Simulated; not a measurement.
**A decomposition energy, worked out: Nb2B**

Computed with DFT PBE, scalar-relativistic, plane waves, PAW. Settings: cutoff 420 eV, Γ-centred meshes spaced at most about 0.3 Å⁻¹, and about 0.25 Å⁻¹ or finer for metals (2π included), Gaussian smearing. No spin polarisation.

Energies over the elements count from the elements' standard structures at the same level, with no fitted energy shifts.

These are static total energies at zero pressure.

A trial structure of Nb2B (reached from: In2Bi type (P6_3/mmc); relaxed: space group P6_3/mmc (No. 194), a = 4.323 Å, c = 5.158 Å) has a formation energy of 0.012 eV/atom. At its composition the lowest mixture among the elements and 6 reference phases computed alike (others may be missing) consists of these:

| phase | source | ΔE_f (eV/atom) |
| --- | --- | --- |
| Nb (solid) | element | 0.000 |
| Nb3B2 (P4/mbm) | Materials Project | -0.659 |

Q: Write the balanced decomposition and find its energy per atom, per formula unit and per mole of formula units.

A: Balancing Nb and B gives 2 Nb2B → Nb + Nb3B2. The left side holds 6 atoms, and the products take 1/6 (Nb) and 5/6 (Nb3B2) of them. The mixture therefore lies at 1/6 × (0.000) + 5/6 × (-0.659) = -0.549 eV/atom. The reaction energy is -0.549 − (0.012) = -0.561 eV/atom. Times 3 atoms that is -1.683 eV per Nb2B, and times 96.485 it is -162 kJ per mole of Nb2B. Decomposition is downhill, so the trial structure is unstable against this mixture.
